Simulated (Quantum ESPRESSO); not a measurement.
Field gradients of SrCa2PN from a PBE PAW density (pw.x of a modified build of Quantum ESPRESSO, JTH datasets) with the all-electron reconstruction of Petrilli and co-workers. The input of pw.x:

```
&CONTROL
  calculation = 'scf'
  prefix = 'x'
  pseudo_dir = './pseudo'
  outdir = './out'
  tprnfor = .true.
/
&SYSTEM
  ibrav = 0
  nat = 5
  ntyp = 4
  ecutwfc = 50
  ecutrho = 200
  occupations = 'fixed'
  nbnd = 24
/
&ELECTRONS
  conv_thr = 1e-11
/
ATOMIC_SPECIES
Sr 87.620 Sr.GGA_PBE-JTH.UPF
Ca 40.078 Ca.GGA_PBE-JTH.UPF
P 30.974 P.GGA_PBE-JTH.UPF
N 14.007 N.GGA_PBE-JTH.UPF
CELL_PARAMETERS angstrom
    4.742826158000     0.000000000000     0.000000000000
    0.000000000000     5.046818608000     0.000000000000
    0.000000000000     0.000000000000     4.742826158000
ATOMIC_POSITIONS crystal
Sr     0.500000000000     0.000000000000     0.500000000000
Ca     0.000000000000     0.500000000000     0.500000000000
Ca     0.500000000000     0.500000000000     0.000000000000
P      0.000000000000     0.000000000000     0.000000000000
N      0.500000000000     0.500000000000     0.500000000000
K_POINTS automatic
5 5 5 0 0 0
```
The cell was made here from a computed Materials Project entry: one of 3 Ca replaced by Sr, cell and atoms relaxed (PBE without dispersion, pw.x of Quantum ESPRESSO, symmetry kept). The parent is Ca3PN in Pm-3m; whether this form has been observed was not checked. The swapped cell is a model, not a known phase. Stability against distortions was not tested.

Vzz is the sum of three terms, each taken along its main axis: the smooth valence density, the ions (nucleus and frozen core) with the augmentation charges of all other spheres, and the all-electron minus smooth density in the atom's own sphere. The split hangs on the datasets.  Cores are frozen. Against all-electron runs on small test molecules, this scheme's |Vzz| missed by under 1 % on N. Sr, Ca, P had no test against all-electron runs.

```json
[
 {"site": "Sr (atom 1)", "smooth valence density": "-0.236", "ions and other spheres": "0.214", "own sphere": "___", "Vzz (a.u.)": "___"},
 {"site": "Ca (atoms 2, 3)", "smooth valence density": "-0.268", "ions and other spheres": "0.256", "own sphere": "___", "Vzz (a.u.)": "___"},
 {"site": "P (atom 4)", "smooth valence density": "0.032", "ions and other spheres": "-0.011", "own sphere": "___", "Vzz (a.u.)": "___"},
 {"site": "N (atom 5)", "smooth valence density": "0.012", "ions and other spheres": "-0.035", "own sphere": "___", "Vzz (a.u.)": "___"}
]
```

Problem. Some entries are withheld; supply them.

Solution. 
- Sr (atom 1), own sphere: -1.870
- Sr (atom 1), Vzz (a.u.): -1.892
- Ca (atoms 2, 3), own sphere: -1.183
- Ca (atoms 2, 3), Vzz (a.u.): -1.194
- P (atom 4), own sphere: 0.281
- P (atom 4), Vzz (a.u.): 0.302
- N (atom 5), own sphere: -0.031
- N (atom 5), Vzz (a.u.): -0.055
